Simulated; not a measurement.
A distorted cell of NbP (NbAs type, space group I4_1md):

```xyz
4
Lattice="-1.6378 1.6378 5.5675 1.6378 -1.6378 5.5675 1.6378 1.6378 -5.5675" Properties=species:S:1:pos:R:3 pbc="T T T"
Nb     0.0000     0.0000    11.1252
Nb     0.0000     1.6378     2.7740
P      0.0000     0.0000     4.6419
P      1.6378     0.0000     1.8581
```

All values below come from PBEsol (plane waves to 420 eV, PAW, scalar-relativistic). k mesh 20×20×20 (Γ-centred), Fermi-Dirac smearing 0.05 eV. Energies are smeared free energies. Stress and pressure are positive under compression. As the atoms are clamped, bonds stretch with the cell, which overstates energies and stresses. With partly filled bands, the response to shear is sensitive to the k mesh, so small differences along c/a are uncertain. At this level the bands of NbP touch or barely overlap. NbP is run without spin polarisation. NbP was placed on the NbAs prototype, the structure in which it is known to crystallise. NbP was relaxed with its symmetry unable to fall.

Problem. What is the stress tensor (GPa)?

Solution. 
```
    9.6      0.0      0.0
    0.0      9.6      0.0
    0.0      0.0      8.2
```
The pressure, a third of the trace, is 9.1 GPa.

Problem. It is the relaxed cell deformed to V/V₀ = 0.960, (c/a)/(c/a)₀ = 1.000, c along z, fractional positions held. What is its energy relative to the relaxed cell?

Solution. 17 meV/atom.

(A scan under strain: stresses follow from slopes of the energy per volume, elastic moduli from its curvatures.)
